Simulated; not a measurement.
# Stability checks on a candidate for B3Ir2

It was relaxed at this level from a Materials Project cell.

All numbers below come from DFT PBE, scalar-relativistic, plane waves, PAW. Settings of the last relaxation (10-atom cell): 420 eV, 12×12×6 k points, Gaussian smearing of 0.10 eV, no spin polarisation.

```cif
data_structure
_symmetry_space_group_name_H-M 'P 1'
_symmetry_Int_Tables_number 1
_cell_length_a 5.4569
_cell_length_b 5.4569
_cell_length_c 6.1761
_cell_angle_alpha 90.138
_cell_angle_beta 90.138
_cell_angle_gamma 33.604
_cell_volume 101.79
loop_
_atom_site_label
_atom_site_type_symbol
_atom_site_fract_x
_atom_site_fract_y
_atom_site_fract_z
_atom_site_occupancy
B1 B 0.82560 0.82560 0.52513 1
B2 B 0.17440 0.17440 0.47487 1
B3 B 0.44118 0.44118 0.61553 1
B4 B 0.55882 0.55882 0.38447 1
B5 B 0.26115 0.26115 0.92714 1
B6 B 0.73885 0.73885 0.07286 1
Ir1 Ir 0.89809 0.89809 0.85200 1
Ir2 Ir 0.10191 0.10191 0.14800 1
Ir3 Ir 0.64023 0.64023 0.70230 1
Ir4 Ir 0.35977 0.35977 0.29770 1
```

The zero of energy is the elements' standard structures at the same level; no fitted shifts are applied.

Q: These tests were run: energy against the elements; random kick, then relaxation without symmetry; phonons on a 2×2×1 q mesh. What do they show?

A:

| test | result |
| --- | --- |
| energy against the elements | −0.09 eV/atom |
| random kick, then relaxation without symmetry | returns |
| phonons on a 2×2×1 q mesh | no imaginary mode on the mesh, but the interpolation dips to 26i cm⁻¹ between its points |

It fails none of these tests outright. Competing phases weren't compared here. Undecided within the accuracy: phonons on a 2×2×1 q mesh.

These runs have no spin–orbit coupling, which can matter for Ir. The kick test ran on a coarse mesh. The run for the phonons used a 12×12×6 k mesh and Fermi–Dirac smearing of 0.15 eV.

Wall-clock times, where recorded: PBE single point (2 runs, 10 atoms), 3.3 to 14 s each; PBE cell relaxation (10 atoms), 3 min; PBE phonon run, 56 min. They ran on 4 threads of Arm Neoverse V1. Launch command: `dft run input.yaml --threads 4 --pin off --max-ram 8192MiB --backend cpu --events-out ev --progress --plain --runs-dir out`. The times give a sense of scale, and aren't a controlled comparison. The hosts were shared, so the times are rough. The program was a development build.
